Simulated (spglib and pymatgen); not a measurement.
## Cs2O in R-3m

```cif
data_Cs6O3
_chemical_formula_sum 'Cs6 O3'
_space_group_name_H-M_alt 'R-3m :H'
_space_group_IT_number 166
_space_group_name_Hall '-R 3 2"'
_cell_length_a 4.19793
_cell_length_b 4.19793
_cell_length_c 20.09399
_cell_angle_alpha 90.000
_cell_angle_beta 90.000
_cell_angle_gamma 120.000
loop_
_atom_site_label
_atom_site_type_symbol
_atom_site_symmetry_multiplicity
_atom_site_Wyckoff_symbol
_atom_site_fract_x
_atom_site_fract_y
_atom_site_fract_z
_atom_site_occupancy
Cs1 Cs 6 c 0.00000 0.00000 0.25788 1
O1 O 3 a 0.00000 0.00000 0.00000 1
```

Q: How many optical modes are there at Γ, of which symmetry, and which show in IR and Raman spectra?

A: Point group -3m, 3 atoms in the primitive cell, 9 modes. Γ = A1g + Eg + 2A2u + 2Eu. Acoustic: A2u + Eu. IR active: A2u + Eu. Raman active: A1g + Eg. Silent: none. (Labels as in phonopy's character tables, standard setting.)

The structure is the DFT-relaxed one (GGA, GGA+U or r2SCAN) of Materials Project entry mp-7988. (spglib and pymatgen; tolerance 0.01 Å.)
